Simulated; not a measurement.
Energy ranking of MoIr₄ structures

Computed with DFT PBE, scalar-relativistic, plane waves, PAW. Settings: cutoff 420 eV, Γ-centred meshes spaced at most about 0.3 Å⁻¹, and about 0.25 Å⁻¹ or finer for metals (2π included), Gaussian smearing. Spin is collinear in cells that carry moments; the others ran without spin or lost their moments.

The zero of energy is the elements' standard structures at the same level; no fitted shifts are applied.

All energies are static (0 K, no zero-point motion). Larger cells and other orderings weren't all tried, so the list isn't exhaustive. These runs have no spin–orbit coupling, which can matter for Ir. The magnetic state reached may not be the lowest.

Invented guesses and database cells were relaxed alike, and ends that match in structure, energy and magnetic state were merged. ΔE counts from the first row. Coordination counts all near atoms (those within 1.25 times the shortest distance at each site; a plus sign parts nearer from farther groups; a slash parts the counts of unlike sites). The ends were matched against large subsets of the Crystallography Open Database and the Materials Project, so a missing match doesn't prove that a structure is unreported.

| # | reached from | type and space group | atoms | Å³/atom | coordination | ΔE (meV/atom) | gap on mesh (eV) | moments | in databases |
| --- | --- | --- | --- | --- | --- | --- | --- | --- | --- |
| 1 | a Materials Project cell | R-3m (No. 166) | 5 | 14.7 | Mo 12, Ir 12 | 0 | 0.00 | none | Materials Project |
| 2 | random cell | P-43m (No. 215) | 5 | 18.2 | Mo 4, Ir 1+3 | 1260 | 0.00 | none | no match |
| 3 | random cell | P-6m2 (No. 187) | 5 | 24.9 | Mo 6, Ir 2/6/8 | 2024 | 0.00 | none | no match |
| 4 | random cell | Pm-3m (No. 221) | 5 | 20.9 | Mo 12+8, Ir 2/6 | 2184 | 0.00 | parallel, 3.0 μB | no match |

The lowest: Space group R-3m (No. 166), trigonal, a = 2.743 Å, c = 33.857 Å. Around Mo lie 6 Mo at 2.74 Å and 6 Ir at 2.74 Å; Ir on its first site is surrounded by 9 Ir at 2.74–2.79 Å and 3 Mo at 2.74 Å; Ir on its second site has 12 Ir at 2.72–2.79 Å. Its energy over the elements is −0.07 eV/atom. Whether it is stable depends on the other phases of the system, which aren't compared here. Materials Project cells can be hypothetical, and an observed structure of this formula, if there is one, may be missing.

Space group R-3m:H (No. 166). a = 2.743 Å, b = 2.743 Å, c = 33.857 Å, α = 90.00°, β = 90.00°, γ = 120.00°
```tsv
atom	site	symmetry	x	y	z
Mo	3a	-3m	0.0000	0.0000	0.0000
Ir	6c	3m	0.6667	0.3333	0.7329
Ir	6c	3m	0.0000	0.0000	0.8007
```

The second: Space group P-43m (No. 215), cubic, a = 4.501 Å. Around Mo lie 4 Ir at 2.30 Å; Ir has 1 Mo at 2.30 Å and 3 Ir at 2.61 Å. Counting all near atoms, the first has Mo 12, Ir 12 and the second has Mo 4, Ir 1+3. Cells relaxed within their symmetry can be saddle points. Some types were kept out of the candidates beforehand, so the set may lack a known form.
